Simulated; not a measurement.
An unnamed-code run. Input:

Unnamed-code input:
```yaml
crystal:
  lattice:
    - [4.0001, 0.0, 0.0]
    - [0.0, 4.0001, 0.0]
    - [0.0, 0.0, 11.314]
  atoms:
    - { symbol: Ga, position: [0.5, 0.0, 0.875168] }
    - { symbol: As, position: [0.0, 0.0, 0.0] }
    - { symbol: Ga, position: [0.0, 0.5, 0.124832] }
    - { symbol: As, position: [0.5, 0.5, 0.249664] }
    - { symbol: Al, position: [0.5, 0.0, 0.374664] }
    - { symbol: As, position: [0.0, 0.0, 0.5] }
    - { symbol: Al, position: [0.0, 0.5, 0.625336] }
    - { symbol: As, position: [0.5, 0.5, 0.750336] }
kpoints:
  mp_grid: { grid: [6, 6, 2] }
basis: { xc_grid: 2 }
hamiltonian:
  xc: pbe
  pseudopotentials: { paw: { folder: ./paw }, kind: paw }
scf:
  occupations: { method: gaussian, width: 0.05 }
relax:
  f_tol: 0.02
  max_steps: 150
  cell: {}
output: { eigenvalues: true }
```

Output (shortened):

```
Relaxation: its limit of steps is 150 (relax.max_steps)
Pseudopotentials: kind: paw
Pseudopotential: Ga, paw, valence charge 13
Pseudopotential: As, paw, valence charge 15
Pseudopotential: Al, paw, valence charge 3
Functional definition: PBE
Crystal: 8 atoms, lattice volume = 181.033 Å³
Basis set: ecut = 420 eV, 3549 PW (Γ), exchange–correlation on 54×54×160 points (8 copies of the dense FFT grid, shifted against one another)
Bands: 56, of which v1, the nominal top of the filled ones, is band 46 counted from 1 (45 counted from 0)
Symmetry: 8 space group operations
Space group: P-4m2 (ITA 115), of the structure as read, at distance tolerance 5.7e-5 Å
k-points: 20 of 72
Initial density: superposition of atomic densities (chi_scale 0.1, normalization cell, long waves kept (reshape's long-wave potential 0.18 eV rms))
Initial wavefunctions: pseudopotential atomic-orbital guess
Eigensolver: davidson
Functional: x = pbe(κ = 0.804, μ = 0.2195149727645171), c = pbe(β = 0.06672455060314922)
all-band conjugate gradients solve this SCF's bands
SCF 1 converged in 9 iterations: F = -28068.881702 eV  dr2 = 7.39e-8
relax step   1: F+E_penalty+E_count = -28068.88170205 eV  Δ(F+E_penalty+E_count) = +0.000e0 eV  max|allowed force component| = 1.088e-1 eV/Å  Δτ_max = 0.0000 Å  P = +2.955 GPa  Ω = 181.033 Å³  (9 SCF iters, dr2 threshold 1.00e-7 eV, accepted)
density extrapolation: transplant  |δρ|_rms = 3.815e-2 e/Å³  SAD shift = 8.400e-2 e/Å³
Crystal: 8 atoms, lattice volume = 187.869 Å³
Basis set: ecut = 420 eV, 3679 PW (Γ), exchange–correlation on 54×54×160 points (8 copies of the dense FFT grid, shifted against one another)
Initial density: handed on by an earlier stage of this run
Initial wavefunctions: those handed on with the density
SCF 2 converged in 7 iterations: F = -28068.950118 eV  dr2 = 6.09e-8
relax step   2: F+E_penalty+E_count = -28068.95011785 eV  Δ(F+E_penalty+E_count) = -6.842e-2 eV  max|allowed force component| = 1.329e-2 eV/Å  Δτ_max = 0.0157 Å  P = +0.311 GPa  Ω = 187.869 Å³  energy of the carried Pulay correction = -1.133e-3 eV  (7 SCF …
density extrapolation: transplant  |δρ|_rms = 3.693e-2 e/Å³  SAD shift = 7.587e-3 e/Å³
Crystal: 8 atoms, lattice volume = 188.716 Å³
SCF 3 converged in 5 iterations: F = -28068.950860 eV  dr2 = 1.05e-7
relax step   3: F+E_penalty+E_count = -28068.95085955 eV  Δ(F+E_penalty+E_count) = -7.417e-4 eV  max|allowed force component| = 6.043e-3 eV/Å  Δτ_max = 0.0018 Å  P = +0.017 GPa  Ω = 188.716 Å³  energy of the carried Pulay correction = -1.270e-3 eV  (5 SCF …
Crystal: 8 atoms, lattice volume = 188.716 Å³
Basis set: ecut = 420 eV, 3679 PW (Γ), exchange–correlation on 60×60×160 points (8 copies of the dense FFT grid, shifted against one another)
Initial wavefunctions: pseudopotential atomic-orbital guess (no wavefunctions were taken with the density)
SCF 4 converged in 7 iterations: F = -28068.952212 eV  dr2 = 4.12e-11
relax step   4: F+E_penalty+E_count = -28068.95221232 eV  Δ(F+E_penalty+E_count) = -1.353e-3 eV  max|allowed force component| = 6.038e-3 eV/Å  Δτ_max = 0.0000 Å  P = +0.022 GPa  Ω = 188.716 Å³  stress off target by 2.52e-2 GPa  SCF on the basis re-selected at …
SCF converged after 7 iterations
Free energy (F): -28068.952212 eV
Harris-Foulkes:  -28068.952212 eV  (|F-HF|=1.46e-11)
Internal energy: -28068.952212 eV  (E = F + TS)
E sigma→0 (E₀):  -28068.952212 eV
Fermi energy:    6.982471 eV
--- Per-component energies (eV) ---
  E_band       = -1233.653866
  E_kinetic    = 657.246504
  E_local      = -13551.990336  (includes V_loc(G=0)·N_el)
  E_nonlocal   = -1739.186917
  E_hartree    = 7567.153317
  E_xc         = -482.412353
  E_vxc        = -463.652366  (∫ρ·V_xc dr)
  E_paw        = -12975.746894  (= ΣΔE_a)
  E_vpaw       = -1270.376669  (= ΣTr[D̂ρ^β])
  E_aug_tail   = -0.000469  (compensation charges beyond the density's cutoff)
  E_ewald      = -7544.015064
  E_smearing   =  0.000000  (= −TS)
  E_closure    = 0.000000  (closes the sum)
  Σ components = -28068.952212   (vs F -28068.952212, Δ=0.00e0)
--- Forces (eV/Å), atoms counted from 1 ---
  atom   1  Ga     0.00000000     0.00000000    -0.00035268
  atom   2  As     0.00000000     0.00000000     0.00000000
  atom   3  Ga     0.00000000     0.00000000     0.00035268
  atom   4  As     0.00000000     0.00000000     0.00207371
  atom   5  Al     0.00000000     0.00000000     0.00603775
  atom   6  As     0.00000000     0.00000000     0.00000000
  atom   7  Al     0.00000000     0.00000000    -0.00603775
  atom   8  As     0.00000000     0.00000000    -0.00207371
  max |Σ_I F_I| component: 1.39e-16 eV/Å
--- Stress (GPa, compression-positive) ---
        0.025233       0.000000       0.000000
        0.000000       0.025233       0.000000
        0.000000       0.000000       0.015779
  P = ⅓ Tr σ = 0.0221 GPa (0.221 kbar)
  The stress holds the Pulay correction. Without it, at fixed plane waves, as pw.x and ABINIT print it: P = -0.0041 GPa
  The stress includes an estimate of the error left by incomplete SCF convergence (largest component  0.0000 GPa; it does not cover the PAW one-centre terms).
--- Band table (eV; the first three rows and the last of 20) ---
  k-point 0: bands = ["-28.3474", "-28.3472", "-28.3472", "-28.3406", "-28.3388", "-28.2130", "-28.2130", "-28.2120", "-28.2120", "-28.1912", "-28.1912", "-28.1887", "-28.1887", "-28.1824", "-28.1824", "-28.0783", "-28.0783", "-28.0781", "-28.0709", …
  k-point 1: bands = ["-28.3474", "-28.3472", "-28.3472", "-28.3406", "-28.3388", "-28.2130", "-28.2130", "-28.2120", "-28.2120", "-28.1912", "-28.1912", "-28.1887", "-28.1887", "-28.1824", "-28.1824", "-28.0783", "-28.0783", "-28.0781", "-28.0709", …
  k-point 2: bands = ["-28.3473", "-28.3472", "-28.3472", "-28.3405", "-28.3389", "-28.2131", "-28.2130", "-28.2120", "-28.2117", "-28.1913", "-28.1913", "-28.1888", "-28.1887", "-28.1824", "-28.1821", "-28.0784", "-28.0783", "-28.0779", "-28.0708", …
  k-point 19: bands = ["-28.3476", "-28.3476", "-28.3456", "-28.3399", "-28.3393", "-28.2134", "-28.2134", "-28.2107", "-28.2107", "-28.1917", "-28.1917", "-28.1890", "-28.1890", "-28.1813", "-28.1813", "-28.0787", "-28.0787", "-28.0762", "-28.0703", …
  band table: 56 of 56 bands, residual norms ≤ 1.0e-3 eV
--- Relaxed structure (3 steps of the walk, 3 accepted, 1 SCFs on fresh bases) ---
  F+E_penalty+E_count = -28068.95221232 eV   max|allowed force component| = 6.038e-3 eV/Å   (the final SCF, on the basis selected at the relaxed cell)
to start a new deck from the relaxed geometry:
  cell:  # Å, volume = 188.7157 Å³
    - [4.060320033547134, 0.0, 3.7102903624656436e-18]
    - [0.0, 4.060320033547134, 0.0]
    - [1.049429393288575e-17, 0.0, 11.446887534090918]
  atoms:
    - { symbol: Ga, position: [0.5, 0.0, 0.87477744082105] }
    - { symbol: As, position: [0.0, 0.0, 0.0] }
    - { symbol: Ga, position: [0.0, 0.5, 0.12522255917894975] }
    - { symbol: As, position: [0.5, 0.5, 0.25099659378886385] }
    - { symbol: Al, position: [0.5, 0.0, 0.375220607878476] }
    - { symbol: As, position: [0.0, 0.0, 0.49999999999999994] }
    - { symbol: Al, position: [0.0, 0.5, 0.624779392121524] }
    - { symbol: As, position: [0.5, 0.5, 0.7490034062111361] }
```

Cost: around 70 core-seconds (rough) on shared cores.

The start of the workflow was typed in or built on a structure type; neither database checked (COD, Materials Project) lists it. Its standing as an ambient phase is unchecked. The cell was relaxed with PBE under the symmetry of its start; its stability against distortions is not shown here. Spin–orbit coupling is left out wherever it is not named.

Potentials: the earlier of the program's two PAW sets.

The unnamed code is a plane-wave DFT program.
